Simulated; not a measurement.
input.yaml

```yaml
crystal:
  lattice:
    - [6.0677341643, 0.0, 0.23638604]
    - [0.0, 8.2466439959, 0.0]
    - [0.22402468, 0.0, 5.7235505431]
  atoms:
    - { symbol: Sc, position: [0.5010883035, -0.0051729431, -0.010398151] }
    - { symbol: Sc, position: [0.5010883035, 0.5051729431, -0.010398151] }
    - { symbol: Sc, position: [-0.0331880754, 0.0075018302, 0.5027028301] }
    - { symbol: Sc, position: [-0.0331880754, 0.4924981698, 0.5027028301] }
    - { symbol: Bi, position: [0.0755755837, 0.25, -0.0098184234] }
    - { symbol: Bi, position: [0.5632348099, 0.25, 0.4946230485] }
    - { symbol: Bi, position: [0.4406425633, 0.75, 0.493587359] }
    - { symbol: Bi, position: [0.9282189644, 0.75, 1.0249165727] }
    - { symbol: O, position: [0.5675873707, 0.75, 0.1385539539] }
    - { symbol: O, position: [0.830610223, 0.0512555919, 0.1980933056] }
    - { symbol: O, position: [0.830610223, 0.4487444081, 0.1980933056] }
    - { symbol: O, position: [0.3253270946, 0.0606893779, 0.3076302102] }
    - { symbol: O, position: [0.3253270946, 0.4393106221, 0.3076302102] }
    - { symbol: O, position: [0.0225730139, 0.75, 0.3790967253] }
    - { symbol: O, position: [0.9718286159, 0.25, 0.5998207671] }
    - { symbol: O, position: [0.672745435, 0.5620238069, 0.6892891637] }
    - { symbol: O, position: [0.672745435, 0.9379761931, 0.6892891637] }
    - { symbol: O, position: [0.1858488827, 0.5532206338, 0.824326865] }
    - { symbol: O, position: [0.1858488827, 0.9467793662, 0.824326865] }
    - { symbol: O, position: [0.4654753512, 0.25, 0.8559315497] }
basis:
  ecutwfc: 420
kpoints:
  mp_grid: { grid: [6, 4, 6] }
hamiltonian:
  xc: pbe
scf:
  occupations: { method: gaussian, width: 0.02 }
output:
  forces: true
  stress: true
  eigenvalues: true
  write_density: true
  write_potential: true
  elf: true
  volumetric_format: npy
```

Command:
```bash
dft run input.yaml --threads 4 --pin off --max-ram 7168MiB --backend cpu --events-out ev --progress --plain --runs-dir out
```

The calculation used an electronic-structure code, DFT PBE, scalar-relativistic, plane waves, PAW.

Abridged output (final results; tables in files aren't shown):

```
SCF 1 converged in 6 iterations: F = -64953.384558 eV  dr2 = 9.89e-8
SCF converged after 6 iterations
Free energy (F): -64953.384558 eV
Harris-Foulkes:  -64953.384558 eV  (|F-HF|=2.08e-8)
Internal energy: -64953.384558 eV  (E = F + TS)
E sigma→0 (E₀):  -64953.384558 eV
Fermi energy:    10.488838 eV
--- Per-component energies (eV) ---
  E_band       = -930.143704
  E_kinetic    = 4337.137639
  E_local      = -12186.911797  (includes V_loc(G=0)·N_el)
  E_nonlocal   = 3144.799694
  E_hartree    = 4015.862953
  E_xc         = -1917.915219
  E_vxc        = -2234.916549  (∫ρ·V_xc dr)
  E_paw        = -48359.016382  (= ΣΔE_a)
  E_vpaw       = -2022.007791  (= ΣTr[D̂ρ^β])
  E_aug_tail   = 0.026926  (compensation charges beyond the density's cutoff)
  E_ewald      = -13987.368372
  E_smearing   =  0.000000  (= −TS)
--- Forces (eV/Å), atoms counted from 1 ---
  atom   1  Sc    -1.26860125     0.51605502     0.66933579
  atom   2  Sc    -1.26860125    -0.51605502     0.66933579
  atom   3  Sc     1.67946596    -1.01859165    -0.09784820
  atom   4  Sc     1.67946596     1.01859165    -0.09784820
  atom   5  Bi    -0.12314822     0.00000000     0.33345318
  atom   6  Bi    -1.48608026     0.00000000    -2.35480569
  atom   7  Bi    -1.14620722     0.00000000     1.74006081
  atom   8  Bi     2.36504248     0.00000000    -0.94408882
  atom   9  O     -1.05132655     0.00000000    -1.17429155
  atom  10  O     -0.61629948     0.10330896    -0.50099893
  atom  11  O     -0.61629948    -0.10330896    -0.50099893
  atom  12  O      0.01411965    -0.20957625     0.15426331
  atom  13  O      0.01411965     0.20957625     0.15426331
  atom  14  O      0.40369141     0.00000000     0.65906124
  atom  15  O     -0.38955789     0.00000000     0.74876217
  atom  16  O      0.57422447    -0.18068752    -0.63702912
  atom  17  O      0.57422447     0.18068752    -0.63702912
  atom  18  O      0.37583917    -0.34558822     0.09674298
  atom  19  O      0.37583917     0.34558822     0.09674298
  atom  20  O     -0.08986235     0.00000000     1.62297982
--- Stress (GPa, compression-positive) ---
       -4.163526       0.000000      -5.545120
        0.000000      -7.357036       0.000000
       -5.545119       0.000000      -2.994788
  P = ⅓ Tr σ = -4.8384 GPa (-48.384 kbar)
--- Band table (eV; the first three rows and the last of 60) ---
  k-point 0: bands = ["-39.0865", "-39.0850", "-38.8781", "-38.8761", "-17.8389", "-17.7770", "-17.7756", "-17.7592", "-17.7120", "-17.7083", "-17.6392", "-17.5620", "-17.5594", "-17.5480", "-17.5191", "-17.4941", "-13.2811", "-13.1482", "-13.1384", "-13.1185", "-13.0861", "-13.0839", "-13.0807", "-13.0690", "-13.0600", "-13.0234", "-12.9951", "-12.9676", "-12.9460", "-12.9038", "-12.8736", "-12.7855", "-12.7253", "-12.6913", "-12.6401", "-12.6165", "-8.7889", "-8.1805", "-7.6914", "-7.4757", "-7.4402", "-7.2393", "-7.0602", "-6.9601", "-6.6079", "-6.4801", "-6.3813", "-6.2650", "-0.8057", "-0.6515", "0.2548", "0.9955", "4.2878", "4.4337", "4.7562", "4.9585", "5.1564", "5.4925", "5.5166", "5 ...
  k-point 1: bands = ["-39.0865", "-39.0850", "-38.8781", "-38.8761", "-17.8386", "-17.7751", "-17.7737", "-17.7587", "-17.7115", "-17.7076", "-17.6393", "-17.5626", "-17.5606", "-17.5497", "-17.5213", "-17.4952", "-13.2797", "-13.1451", "-13.1387", "-13.1183", "-13.0865", "-13.0838", "-13.0807", "-13.0689", "-13.0595", "-13.0235", "-12.9967", "-12.9678", "-12.9462", "-12.9043", "-12.8744", "-12.7861", "-12.7252", "-12.6914", "-12.6405", "-12.6169", "-8.7535", "-8.1879", "-7.6695", "-7.4796", "-7.4036", "-7.2560", "-7.0664", "-6.9541", "-6.6361", "-6.5009", "-6.4022", "-6.2887", "-0.7454", "-0.6343", "0.1763", "0.8735", "4.3705", "4.5686", "4.8044", "4.9834", "5.1004", "5.4254", "5.4481", "5 ...
  k-point 2: bands = ["-39.0865", "-39.0850", "-38.8781", "-38.8761", "-17.8381", "-17.7717", "-17.7696", "-17.7575", "-17.7106", "-17.7062", "-17.6396", "-17.5638", "-17.5632", "-17.5532", "-17.5257", "-17.4973", "-13.2771", "-13.1391", "-13.1384", "-13.1178", "-13.0873", "-13.0837", "-13.0806", "-13.0687", "-13.0589", "-13.0238", "-12.9999", "-12.9683", "-12.9466", "-12.9053", "-12.8759", "-12.7874", "-12.7251", "-12.6915", "-12.6413", "-12.6177", "-8.6751", "-8.2052", "-7.6180", "-7.4910", "-7.3190", "-7.2967", "-7.0875", "-6.9482", "-6.6869", "-6.5403", "-6.4525", "-6.3333", "-0.6658", "-0.5363", "0.0561", "0.5880", "4.5333", "4.8112", "4.8529", "5.0286", "5.0675", "5.2461", "5.4674", "5 ...
  k-point 59: bands = ["-39.0859", "-39.0855", "-38.8776", "-38.8766", "-17.8074", "-17.7967", "-17.7752", "-17.7741", "-17.7130", "-17.7114", "-17.6125", "-17.5749", "-17.5582", "-17.5550", "-17.5157", "-17.5035", "-13.2752", "-13.1408", "-13.1340", "-13.1166", "-13.0877", "-13.0835", "-13.0815", "-13.0694", "-13.0657", "-13.0263", "-12.9957", "-12.9683", "-12.9453", "-12.9058", "-12.8757", "-12.7916", "-12.7215", "-12.6922", "-12.6421", "-12.6175", "-8.5343", "-8.0938", "-7.6340", "-7.5609", "-7.4479", "-7.2624", "-7.1466", "-6.8471", "-6.7494", "-6.6195", "-6.4751", "-6.3790", "-0.4372", "-0.3477", "-0.1258", "0.1189", "4.9893", "5.1369", "5.2654", "5.4987", "5.5470", "5.5842", "5.5977",  ...
```

The run converged.

It took 48 s on 4 threads of Intel(R) Xeon(R) Platinum 8488C (Sapphire Rapids), with other jobs on the host, peak memory 1.7 GiB.

Spin–orbit coupling is left out, which can shift energies with elements as heavy as these.